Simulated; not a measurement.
One stationary structure of TaN. Level of theory: PBEsol (plane waves to 420 eV, PAW, scalar-relativistic).

```xyz
2
Lattice="0.0000 2.1873 2.1873 2.1873 0.0000 2.1873 2.1873 2.1873 0.0000" Properties=species:S:1:pos:R:3 pbc="T T T"
N      0.0000     0.0000     0.0000
Ta     2.1873     2.1873     2.1873
```

Task: Find the space group and the Wyckoff positions (tolerance 0.01 Å).

Result: Space group Fm-3m (No. 225); a = 4.375 Å, b = 4.375 Å, c = 4.375 Å, α = 90.00°, β = 90.00°, γ = 90.00°

```json
[
 {"atom": "N", "site": "4a", "symmetry": "m-3m", "x": "0.0000", "y": "0.0000", "z": "0.0000"},
 {"atom": "Ta", "site": "4b", "symmetry": "m-3m", "x": "0.5000", "y": "0.5000", "z": "0.5000"}
]
```

This is the rock salt type.

Task: Give the shortest distances between elements (the closest pairs, up to four, under 3.6 Å).

Result: N–Ta 2.19 Å; N–N 3.09 Å; Ta–Ta 3.09 Å.

| Item | Value |
|---|---|
| Volume per atom | 10.46 Å³ |
| Density | 15.47 g/cm³ |
| Band gap | zero (metallic) |
| Density of states at the Fermi level | about 0.44 states/eV/atom (0.05 eV Fermi–Dirac broadening, 18×18×18 k-mesh) |

No spin polarisation in the result.

The run could not lose the symmetry of its start.
